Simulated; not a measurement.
Values for one crystal, relaxed and computed with plane-wave PAW r²SCAN; other levels are named.

| Quantity | Value |
|---|---|
| Volume per atom | 11.91 Å³ |
| Electronic character | metallic (no gap) |
| Bulk modulus (Birch–Murnaghan fit) | 178 GPa |
| Zone-centre stability | no imaginary mode at Γ |
| Pressure derivative B′ | 4.5 |
| Highest zone-centre frequency | 414 cm⁻¹ |
| Formation energy from the elements (no fitted shifts) | -0.47 eV/atom |

Which compound is it?
(A) Si2Mo, MoSi2 or CaC2 type
(B) TiSi2, Fddd (Ti on 8b, Si on 16f)
(C) TiSi2, Cmcm (Ti on 4c, Si on 4c, Si on 4c)
(D) SiNi, Pnma (Si on 4c, Ni on 4c)

D, SiNi, Pnma (Si on 4c, Ni on 4c)

The r²SCAN relaxation kept the symmetry of its start. No spin polarisation was allowed. As this level gives no gap, phonon frequencies hold no LO–TO term and depend on the k-mesh and smearing (Fermi–Dirac, 0.1 eV here). The references are the lowest solids computed at this level, not always the standard phases.

Potentials: the earlier of the program's two PAW sets. The files were generated under PBE; for other functionals the program regenerates the frozen cores, and for LDA and PBEsol the local potential too.
